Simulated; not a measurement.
According to DFT-PBEsol with PAW potentials, Ge$_{4}$Ir in the trigonal phase (P3_121; Ge on 3a, Ge on 3a, Ge on 6c, Ir on 3b) relaxes to a = 6.199 Å, c = 7.792 Å. Its formation energy from the elements is -0.22 eV/atom, with no fitted shifts.

Electronic character: metallic (no gap). Gap from PBEsol with spin–orbit coupling: none (metallic).

An equation-of-state fit gives a bulk modulus of 123 GPa.

The first step of the workflow began from a Materials Project structure, measured or hypothetical; the Crystallography Open Database copy checked does not list it. Whether it is the stable phase at ambient conditions was not checked. Symmetry was held in the PBEsol relaxation; whether a distortion lowers the energy is not shown. The run is not spin-polarised. The references are the lowest solids computed at this level, not always the standard phases. Spin–orbit coupling is left out wherever it is not named.

Potentials: the later of the program's two PAW sets.
